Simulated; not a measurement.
O vacancy in Gd2SeO2, calculated

Computed with a plane-wave PAW code (scalar-relativistic, PAW set soft_2): PBE, collinear spin, 420 eV cutoff, k-mesh 2×2×2.

The relaxed host crystal (Kohn–Sham gap 1.31 eV):

```cif
data_structure
_symmetry_space_group_name_H-M 'P 1'
_symmetry_Int_Tables_number 1
_cell_length_a 3.9054
_cell_length_b 3.9054
_cell_length_c 6.9111
_cell_angle_alpha 90.000
_cell_angle_beta 90.000
_cell_angle_gamma 120.000
_cell_volume 91.29
loop_
_atom_site_label
_atom_site_type_symbol
_atom_site_fract_x
_atom_site_fract_y
_atom_site_fract_z
_atom_site_occupancy
Gd1 Gd 0.33333 0.66667 0.28996 1
Gd2 Gd 0.66667 0.33333 0.71004 1
O1 O 0.33333 0.66667 0.62538 1
O2 O 0.66667 0.33333 0.37462 1
Se1 Se 0.00000 0.00000 0.00000 1
```

Supercell of 20 atoms, rows of the matrix [[0,0,-1],[0,2,0],[2,0,0]] times the cell vectors; O vacancy at (0.333, 0.667, 0.625) in fractions of the cell above. Atoms are relaxed at the host's cell, from a start shaken by 0.03 Å near the defect. The cell loses 1 of its 8 O, so this is a heavily defective crystal.

Distances from the empty O site (Å), by shell of the perfect crystal:

```csv
shell,perfect crystal,"relaxed, charge 0"
4 Gd,2.33,2.42
3 O,2.84,2.77
```

```csv
charge,moment of the cell (μB),gap of the cell on the mesh (eV),carriers
0,56.00,0.13,in a band of the host or near its edge
```

On this mesh the host's own supercell has a gap of 1.31 eV.

**Question.** What do these numbers say about the valence and the carriers?

**Answer.** At charge 0 a carrier lies in a band of the host or at its edge (levels aligned by the semicore states), so it isn't shown to be bound to the defect (semilocal functionals spread carriers too far and can miss a bound one), and no level is taken from that state. At charge 0 the unpaired electrons sit on atoms with moments (μB): 8 Gd of 6.75 to 6.78.

No formation energy is given, since the neutral cell holds a carrier in a band.

Caveats: Gd without a U keeps its half-filled shell, but its 4f levels lie too near the Fermi level; open f or d shells may hold a state above the lowest; semilocal functionals make gaps too small, which shifts levels too; small supercell, so energies and levels can be off by tenths of an eV; one random start near the defect, so other minima are possible.

Cost: 5 of the runs behind this (inputs of 5 to 20 atoms) took 6.4 to 99 s of wall time each (median 13 s), on 8 threads of Arm Neoverse V1. Among them: PBE single point (20 atoms), 13 s; PBE cell relaxation (2 runs, 5 atoms), 13 to 19 s each; PBE relaxation (19 atoms), 99 s. Launch command: `dft run input.yaml --threads 8 --pin off --max-ram 14336MiB --backend cpu --events-out ev --progress --plain --runs-dir out`. This isn't a like-for-like benchmark. The machines were shared, and the program was a development build.
